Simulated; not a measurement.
Question: ZrGe$_{2}$ in space group Cmcm (No. 63; Zr on 4c, Ge on 4c, Ge on 4c) is relaxed with PBE in a plane-wave PAW code. What lattice parameters of the conventional cell result?

Answer: a = 3.846 Å, b = 15.132 Å, c = 3.809 Å.

Question: Give the free coordinates with the occupied sites.

Answer: In one choice of origin and axes:

```json
[
 {"atom": "Zr", "site": "4c", "symmetry": "m2m", "x": "0.0000", "y": "0.1047", "z": "0.7500"},
 {"atom": "Ge", "site": "4c", "symmetry": "m2m", "x": "0.0000", "y": "0.5596", "z": "0.2500"},
 {"atom": "Ge", "site": "4c", "symmetry": "m2m", "x": "0.0000", "y": "0.2503", "z": "0.2500"}
]
```

Question: Is it a metal or does it have a gap at this level?

Answer: No gap at this level.

The workflow started from a Materials Project entry (that database holds measured and hypothetical structures alike); the Crystallography Open Database files this formula in space group No. 63, but the cells were not matched. Its standing as an ambient phase is unchecked. The cell was relaxed with PBE under the symmetry of its start; whether a distortion lowers the energy is not shown. No spin polarisation was allowed. Spin–orbit coupling is left out wherever it is not named.

Potentials: the later of the program's two PAW sets.
